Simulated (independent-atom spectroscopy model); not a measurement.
Calculated: angle-resolved photoelectron peak ratio of a uniform film on a substrate, with effective attenuation lengths from TPP-2M inelastic mean free paths (nominal band gaps) corrected for elastic scattering by the single-scattering albedo, Dirac-Hartree-Slater cross sections, magic-angle geometry in the dipole approximation. Angles are from the surface normal. Film ZrN (6.94 g/cm³) on GaAs (5.32 g/cm³), photon energy 1253.6 eV, peaks Zr 3p3/2 (film) and As 3p3/2 (substrate).

Attenuation lengths: 1.37 nm for the film peak in the film, 1.60 nm for the substrate peak in the film and 1.98 nm in the substrate.

Problem. The model is R = R∞·[1 − exp(−d/(L_f cos θ))]/exp(−d/(L_s cos θ)), with L_f and L_s the lengths of the film and substrate peaks in the film, and R∞ = 2.282 the ratio of the two bulk signals. How thick is the film?

```
emission angle (°)  film/substrate ratio
                 0                  41.3
                10                  43.3
                20                  50.2
                30                  65.9
                40                   103
                45                   143
                50                   216
```

Solution. d = 4.7 nm. At normal emission 1 − exp(−d/L_f) = 0.967 and exp(−d/L_s) = 0.0534, which gives R ≈ 41.3.
